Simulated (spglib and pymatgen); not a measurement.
This cell was written in a non-standard basis with a shifted origin.

```
CsH
1.0
    3.76872     0.24138     2.47117
    7.58612     6.82725     4.24838
   -3.10137     3.26586     0.28965
Cs H
1 1
Cartesian
  1.73221   1.19458   1.81535
  5.52527   4.60821   3.93954
```

Question: Find the space group, the conventional cell and the occupied Wyckoff positions.

Answer: Cubic, point group m-3m, Pearson symbol cF8, rock salt structure; the primitive cell holds 2 atoms. Sites, in one of the equivalent choices of origin:

Space group Fm-3m (No. 225); a = b = c = 6.383 Å, α = β = γ = 90.00°

| atom | site | symmetry | x | y | z |
|---|---|---|---|---|---|
| Cs | 4a | m-3m | 0.0000 | 0.0000 | 0.0000 |
| H | 4b | m-3m | 0.5000 | 0.5000 | 0.5000 |

The structure is the DFT-relaxed one (GGA, GGA+U or r2SCAN) of Materials Project entry mp-1057286. Analysis: spglib and pymatgen, 0.01 Å.
